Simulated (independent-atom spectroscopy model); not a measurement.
## X-ray reflectivity of B₄C / SiO₂

Simulated: specular X-ray reflectivity by Parratt recursion with Névot-Croce roughness and Henke factors; no beam divergence or background; θ is the grazing angle of incidence, not 2θ. Photon energy 8047.8 eV; layers from the top.

| layer | density (g/cm³) | thickness (nm) | roughness of its top (nm) |
| --- | --- | --- | --- |
| B₄C | 2.14 | 5.32 | 0.78 |
| SiO₂ | 2.2 | substrate | 0.63 |

```csv
θ (°),log₁₀ R
0.1,0.00
0.15,0.00
0.2,-0.02
0.25,-1.02
0.3,-1.62
0.35,-2.05
0.4,-2.39
0.45,-2.67
0.5,-2.90
0.55,-3.08
0.6,-3.24
0.65,-3.38
0.7,-3.51
0.75,-3.64
0.8,-3.77
0.85,-3.91
0.9,-4.06
0.95,-4.22
1,-4.39
1.05,-4.57
1.1,-4.75
1.15,-4.94
1.2,-5.12
1.25,-5.28
1.3,-5.42
1.35,-5.54
1.4,-5.64
1.45,-5.72
1.5,-5.81
1.55,-5.90
1.6,-6.00
1.65,-6.11
1.7,-6.25
1.75,-6.40
1.8,-6.57
1.85,-6.76
1.9,-6.96
1.95,-7.19
2,-7.42
2.05,-7.65
2.1,-7.85
2.15,-7.99
2.2,-8.07
2.25,-8.13
2.3,-8.18
2.35,-8.25
2.4,-8.34
2.45,-8.45
2.5,-8.58
2.55,-8.74
```

The reflectivity stays below one half from 0.25° on. Away from its ends the grid shows no minima deeper than 0.02 in log₁₀ R, and log₁₀ R is -8.7 at 2.55°.
